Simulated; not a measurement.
Is this GaPtC2N2 stable against decomposition?

Computed with DFT PBE, scalar-relativistic, plane waves, PAW. All cells share a 420 eV cutoff and Γ-centred k meshes spaced at most about 0.3 Å⁻¹ (about 0.25 or finer for metals, 2π included). No spin polarisation.

Energies over the elements count from the elements' standard structures at the same level (N₂ as a molecule), with no fitted energy shifts.

Temperature and zero-point effects are left out. These runs have no spin–orbit coupling, which can matter for Pt. The reference form of C is held partly by dispersion forces, which this level lacks.

The competitors are the elements and 12 reference phases of this chemical system (from databases or known types, among them C2N3, C3N4, CN, Ga2Pt, Ga3Pt2, Ga3Pt5, Ga5Pt, Ga7Pt3), relaxed at the same level; other known phases may be missing.

The candidate was reached from: packed cyanide-bridged chains, changed on relaxing.

```xyz
6
Lattice="2.9670 0.0000 0.0000 -1.4835 2.5695 0.0000 0.0000 0.0000 10.2971" Properties=species:S:1:pos:R:3 pbc="T T T"
Ga    0.0000    0.0000    5.1486
Pt    0.0000    0.0000    0.0000
C     0.0000    0.0000    8.3335
C     0.0000    0.0000    1.9636
N     0.0000    0.0000    7.1680
N     0.0000    0.0000    3.1291
```

Question: Into what would it decompose?

Answer: Its formation energy is 0.377 eV/atom. The lowest competing mixture at this composition is this:

```tsv
phase	space group	source	share of atoms	ΔE_f (eV/atom)
C	-	element	0.3333	-0.0002
N₂ gas	-	element	0.3333	0.000
GaPt	P2_13 (No. 198)	Materials Project	0.3333	-0.622
```

The lowest database cell of C (-0.0002) lies slightly below the reference, hence the non-zero entry.

The mixture lies at -0.207 eV/atom, and the candidate lies 0.58 eV/atom above it. The candidate matches no cell in the subsets of the Crystallography Open Database and the Materials Project at hand. Such a cell could exist only far from equilibrium.
